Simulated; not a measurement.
Input:

Input:
```yaml
crystal:
  lattice:
    - [0.0, 1.8967313947, 1.8967313947]
    - [1.8967313947, 0.0, 1.8967313947]
    - [1.8967313947, 1.8967313947, 0.0]
  atoms:
    - { symbol: Rh, position: [0.0, 0.0, 0.0] }
kpoints:
  mp_grid: { grid: [18, 18, 18] }
basis: { xc_grid: 2 }
hamiltonian:
  xc: pbe
  dispersion: d3bj
  pseudopotentials: { paw: { folder: ./paw }, kind: paw }
scf:
  occupations: { method: gaussian, width: 0.1 }
relax:
  f_tol: 0.01
  max_steps: 60
  cell: { stress_tol: 0.015 }
output: { eigenvalues: true }
```

Output (shortened):

```
Pseudopotential: Rh, paw, valence charge 17
Functional definition: PBE
Crystal: 1 atoms, lattice volume = 13.647 Å³
Basis set: ecut = 420 eV, 283 PW (Γ), exchange–correlation on 36×36×36 points (8 copies of the dense FFT grid, shifted against one another)
Bands: 13, of which v1, the nominal top of the filled ones, is band 9 counted from 1 (8 counted from 0)
Symmetry: 48 space group operations
Space group: Fm-3m (ITA 225), of the structure as read, at distance tolerance 2.4e-5 Å
k-points: 195 of 5832
SCF iter   1: F=—  HF=-6404.051253 eV  |F-HF|=—  |Δ(HF+E_count)|=         —  Δρ=1.11e-1  dr2=1.55e0  ethr=3.10e-3  ⟨swp⟩=5.0  Hψ=13636  notcnv=0
preconditioner: auto → none
SCF iter   2: F=—  HF=-6403.624835 eV  |F-HF|=—  |Δ(HF+E_count)|=   4.26e-1  Δρ=4.25e-2  dr2=1.33e-1  ethr=3.10e-3  ⟨swp⟩=2.2  Hψ=6331  notcnv=0  defer=67
SCF iter   3: F=—  HF=-6403.583316 eV  |F-HF|=—  |Δ(HF+E_count)|=   4.15e-2  Δρ=1.46e-2  dr2=8.55e-3  ethr=7.84e-4  ⟨swp⟩=2.6  Hψ=4967  notcnv=0  defer=66
SCF iter   4: F=—  HF=-6403.582663 eV  |F-HF|=—  |Δ(HF+E_count)|=   6.54e-4  Δρ=1.02e-3  dr2=5.94e-5  ethr=5.03e-5  ⟨swp⟩=1.0  Hψ=2490  notcnv=0  defer=66
SCF iter   5: F=—  HF=-6403.582675 eV  |F-HF|=—  |Δ(HF+E_count)|=   1.27e-5  Δρ=1.18e-4  dr2=6.48e-7  ethr=3.49e-7  ⟨swp⟩=2.0  Hψ=4151  notcnv=0  defer=66
SCF iter   6: F=-6403.582675 eV  HF=-6403.582675 eV  |F-HF|=1.16e-10  |Δ(HF+E_count)|=   1.08e-7  Δρ=6.28e-6  dr2=1.56e-9  ethr=5.88e-10  ⟨swp⟩=6.1  Hψ=11817  notcnv=0
SCF 1 converged in 6 iterations: F = -6403.582675 eV  dr2 = 1.56e-9
relax step   1: F+E_penalty+E_count = -6403.58267517 eV  Δ(F+E_penalty+E_count) = +0.000e0 eV  max|allowed force component| = 0.000e0 eV/Å  Δτ_max = 0.0000 Å  P = +0.014 GPa  Ω = 13.647 Å³  (6 SCF iters, dr2 threshold 1.00e-7 eV, accepted)
Crystal: 1 atoms, lattice volume = 13.647 Å³
iter 1 solved again at ethr=2.72e-8 eV; its pass at ethr=3.10e-3 eV (dr2=4.63e-6 eV) is discarded
SCF iter   1: F=—  HF=-6403.582673 eV  |F-HF|=—  |Δ(HF+E_count)|=         —  Δρ=6.23e-6  dr2=1.53e-9  ethr=2.72e-8  ⟨swp⟩=2.9  Hψ=20520  notcnv=0
preconditioner: auto → none
SCF iter   2: F=—  HF=-6403.582675 eV  |F-HF|=—  |Δ(HF+E_count)|=   2.39e-6  Δρ=3.06e-6  dr2=3.70e-10  ethr=8.99e-12  ⟨swp⟩=2.1  Hψ=4166  notcnv=0
SCF iter   3: F=—  HF=-6403.582675 eV  |F-HF|=—  |Δ(HF+E_count)|=  6.91e-11  Δρ=1.54e-7  dr2=9.08e-13  ethr=2.18e-12  ⟨swp⟩=1.9  Hψ=3826  notcnv=0
SCF iter   4: F=-6403.582675 eV  HF=-6403.582675 eV  |F-HF|=2.73e-12  |Δ(HF+E_count)|=  2.73e-12  Δρ=2.67e-8  dr2=5.73e-14  ethr=1.00e-12  ⟨swp⟩=4.0  Hψ=7590  notcnv=0
SCF 2 converged in 4 iterations: F = -6403.582675 eV  dr2 = 5.73e-14
relax step   2: F+E_penalty+E_count = -6403.58267517 eV  Δ(F+E_penalty+E_count) = -8.549e-11 eV  max|allowed force component| = 0.000e0 eV/Å  Δτ_max = 0.0000 Å  P = +0.014 GPa  Ω = 13.647 Å³  stress off target by 1.44e-2 GPa  SCF on the basis re-selected at …
basis re-selected at this cell: Δ(F+E_penalty+E_count) = -8.549e-11 eV, ΔP =  0.000 GPa vs the last step
SCF converged after 4 iterations
Stability not checked: this state was not tested for a lower state beside it, because too few of the mixer's solves of this state at the end of the SCF gave a …
Free energy (F): -6403.582675 eV
Harris-Foulkes:  -6403.582675 eV  (|F-HF|=2.73e-12)
Internal energy: -6403.575870 eV  (E = F + TS)
E sigma→0 (E₀):  -6403.579273 eV
Entropy (-TS):   -0.006805 eV (-6.805 meV/atom)
Fermi energy:    22.634544 eV
--- Per-component energies (eV) ---
  E_band       = -81.734627
  E_kinetic    = 537.916847
  E_local      = -1462.201595  (includes V_loc(G=0)·N_el)
  E_nonlocal   = 298.066075
  E_hartree    = 543.603705
  E_xc         = -202.114896
  E_vxc        = -253.669111  (∫ρ·V_xc dr)
  E_paw        = -3603.355084  (= ΣΔE_a)
  E_vpaw       = -289.054301  (= ΣTr[D̂ρ^β])
  E_aug_tail   = 0.000038  (compensation charges beyond the density's cutoff)
  E_ewald      = -2514.838462
  E_disp       = -0.652498  (pairwise vdW)
  E_smearing   = -0.006805  (= −TS)
  E_closure    = 0.000000  (closes the sum)
  Σ components = -6403.582675   (vs F -6403.582675, Δ=0.00e0)
  [band-id]    e_kinetic+e_local+e_nonlocal+2·e_hartree+e_vxc+e_vpaw+e_augmentation_tail = -81.734637   (vs E_band -81.734627, Δ=-9.83e-6)
--- Forces (eV/Å), atoms counted from 1 ---
  atom   1  Rh     0.00000000     0.00000000     0.00000000
  max |Σ_I F_I| component: 0.0 eV/Å
--- Stress (GPa, compression-positive) ---
        0.014386       0.000000       0.000000
        0.000000       0.014386       0.000000
        0.000000       0.000000       0.014386
  P = ⅓ Tr σ = 0.0144 GPa (0.144 kbar)
--- Band table (eV; the first three rows and the last of 195) ---
  k-point 0: bands = ["-56.2848", "-23.7382", "-23.7382", "-23.7382", "14.6176", "19.5077", "19.5077", "19.5077", "21.6195", "21.6195", "38.4329", "43.7942", "43.7942"]
  k-point 1: bands = ["-56.2813", "-23.7616", "-23.7413", "-23.7413", "14.7427", "19.4518", "19.5574", "19.5574", "21.5917", "21.5917", "38.6133", "43.1388", "43.9763"]
  k-point 2: bands = ["-56.2713", "-23.8288", "-23.7505", "-23.7505", "15.1016", "19.3123", "19.6871", "19.6871", "21.5319", "21.5319", "39.0977", "41.7498", "44.5040"]
  k-point 194: bands = ["-56.1296", "-24.2708", "-24.1957", "-24.0222", "17.4903", "18.3379", "19.2691", "21.4768", "23.6300", "31.5382", "33.0265", "33.9734", "35.3564"]
--- Relaxed structure (1 steps of the walk, 1 accepted, 1 SCFs on fresh bases) ---
  F+E_penalty+E_count = -6403.58267517 eV   max|allowed force component| = 0.000e0 eV/Å   (the final SCF, on the basis selected at the relaxed cell)
  cell:  # Å, volume = 13.6473 Å³
    - [0.0, 1.8967313947, 1.8967313947]
    - [1.8967313947, 0.0, 1.8967313947]
    - [1.8967313947, 1.8967313947, 0.0]
  atoms:
    - { symbol: Rh, position: [0.0, 0.0, 0.0] }
```

Cost: around 7 core-seconds (rough) on shared cores.

The cell was relaxed with PBE+D3(BJ) under the symmetry of its start. The run is not spin-polarised. The pairwise dispersion correction was not fitted to metals. Scalar-relativistic: spin–orbit coupling is off unless named, which matters more the heavier the elements.

Potentials: the earlier of the program's two PAW sets.

The program is a plane-wave DFT code.
